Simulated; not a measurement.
An input:

Input:
```yaml
crystal:
  lattice:
    - [1.5546087492, -5.5427320412, 0.0]
    - [1.5546087492, 5.5427320412, 0.0]
    - [0.0, 0.0, 4.9315691775]
  atoms:
    - { symbol: Mo, position: [0.9067392855, 0.0932607145, 0.4979604085] }
    - { symbol: Mo, position: [0.0932607145, 0.9067392855, 0.9979604085] }
    - { symbol: P, position: [0.5698516143, 0.4301483857, 0.3796940345] }
    - { symbol: P, position: [0.4301483857, 0.5698516143, 0.8796940345] }
    - { symbol: P, position: [0.296953181, 0.703046819, 0.1973555571] }
    - { symbol: P, position: [0.703046819, 0.296953181, 0.6973555571] }
kpoints:
  mp_grid: { grid: [14, 14, 8] }
  band_path:
    path:
      - [[0.0, 0.0, 0.0], [-0.5, 0.5, 0.0], [-0.2696668342, 0.7303331658, 0.0]]  # Γ-Y-C_0
      - [[0.2696668342, 0.2696668342, 0.0], [0.0, 0.0, 0.0], [0.0, 0.0, 0.5], [0.2696668342, 0.2696668342, 0.5]]  # Σ_0-Γ-Z-A_0
      - [[-0.2696668342, 0.7303331658, 0.5], [-0.5, 0.5, 0.5], [-0.5, 0.5, 0.0]]  # E_0-T-Y
      - [[0.0, 0.0, 0.0], [0.0, 0.5, 0.0], [0.0, 0.5, 0.5], [0.0, 0.0, 0.5], [-0.5, 0.5, 0.5]]  # Γ-S-R-Z-T
    npoints: 10
basis: { xc_grid: 2 }
hamiltonian:
  xc: lda
  pseudopotentials: { kind: paw }
scf:
  n_extra_bands: 12
  convergence: { dr2_threshold: 0.0000000001 }
  occupations: { method: gaussian, width: 0.05 }
checkpoint: { write: metal.run }
output:
  forces: true
  stress: true
  eigenvalues: true
  cutoff_correction: 700 eV
  dos:
    e_range: [-15.0, 12.0]
    de: 0.05
    nscf_kmesh: { grid: [21, 21, 13] }
    projected: { site_lists: { cell: [Mo, P] } }
```

Question: How many symmetry operations and irreducible k-points will the run report?

Answer: 4 operations, 285 of 1568 k-points.

Question: With a cutoff of 420 eV, how many plane waves at Γ?

Answer: 1651.

It took roughly 5 core-minutes on shared server cores.

Space group Cmc2_1. The workflow started from a Materials Project entry (that database holds measured and hypothetical structures alike); the Crystallography Open Database copy checked does not list it. Whether it is the stable phase at ambient conditions was not checked. The cell was relaxed with LDA under the symmetry of its start; whether a distortion lowers the energy is not shown. No spin polarisation was allowed.

Potentials: the later of the program's two PAW sets.

The program is a plane-wave DFT code.
